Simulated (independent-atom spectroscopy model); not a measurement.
X-ray reflectivity of TaN / Si

Model calculation of the specular X-ray reflectivity by Parratt recursion with Névot-Croce roughness and Henke factors; no beam divergence or background; θ is the grazing angle of incidence, not 2θ. Photon energy 10000 eV; layers from the top.

| layer | density (g/cm³) | thickness (nm) | roughness of its top (nm) |
| --- | --- | --- | --- |
| TaN | 14.07 | 5.59 | 0.88 |
| Si | 2.33 | substrate | 0.38 |

```
θ (°)  log₁₀ R
  0.1    -0.04
 0.15    -0.07
  0.2    -0.14
 0.25    -0.23
  0.3    -0.34
 0.35    -0.47
  0.4    -0.65
 0.45    -0.87
  0.5    -1.14
 0.55    -1.47
  0.6    -1.88
 0.65    -2.44
  0.7    -3.35
 0.75    -4.27
  0.8    -3.24
 0.85    -2.96
  0.9    -2.87
 0.95    -2.88
    1    -2.97
 1.05    -3.11
  1.1    -3.30
 1.15    -3.53
  1.2    -3.79
 1.25    -4.05
  1.3    -4.22
 1.35    -4.28
  1.4    -4.27
 1.45    -4.26
  1.5    -4.27
 1.55    -4.32
  1.6    -4.39
 1.65    -4.49
  1.7    -4.60
 1.75    -4.71
  1.8    -4.83
 1.85    -4.93
  1.9    -5.02
 1.95    -5.10
    2    -5.18
 2.05    -5.25
  2.1    -5.32
 2.15    -5.40
  2.2    -5.48
 2.25    -5.56
  2.3    -5.64
 2.35    -5.73
  2.4    -5.81
 2.45    -5.90
  2.5    -5.98
 2.55    -6.07
  2.6    -6.15
 2.65    -6.23
  2.7    -6.32
 2.75    -6.40
  2.8    -6.49
 2.85    -6.57
  2.9    -6.66
 2.95    -6.75
    3    -6.83
 3.05    -6.92
```

The reflectivity stays below one half from 0.3° on. Away from its ends the grid shows 2 minima deeper than 0.02 in log₁₀ R, and log₁₀ R is -6.9 at 3.05°.
